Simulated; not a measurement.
TaGeO$_{3}$ in space group P4mm (No. 99; Ta on 1b, Ge on 1a, O on 2c, O on 1b), DFT-r²SCAN with PAW potentials, all energies at zero smearing, with the estimated change up to a 700 eV cutoff added, with one set of potentials and settings (totals compare only within such a set). Cell of 5 atoms (1 Ta, 1 Ge, 3 O): -15955.699 eV.

| element | reference phase | E (eV/atom) |
|---|---|---|
| Ta | Im-3m, 1 atoms in the cell | -9945.1755 |
| Ge | Fd-3m, 2 atoms in the cell | -4302.9121 |
| O | C2/m, 4 atoms in the cell, spin-polarised | -566.0346 |

Formation energy per atom, worked out: (-15955.699 − 1×(-9945.1755) − 1×(-4302.9121) − 3×(-566.0346))/5 = -1.902 eV/atom (-183 kJ per mol of atoms), at 0 K, without zero-point energy or fitted corrections.

The start of the workflow was typed in or built on a structure type; neither database checked (COD, Materials Project) lists it. Its standing as an ambient phase is unchecked. The r²SCAN relaxation kept the symmetry of its start; whether a distortion lowers the energy is not shown. The run is not spin-polarised. The references are the lowest solids computed at this level, not always the standard phases (solids in place of the gases). Spin–orbit coupling is left out wherever it is not named.

Potentials: the earlier of the program's two PAW sets. The files were generated under PBE; for other functionals the program regenerates the frozen cores, and for LDA and PBEsol the local potential too.
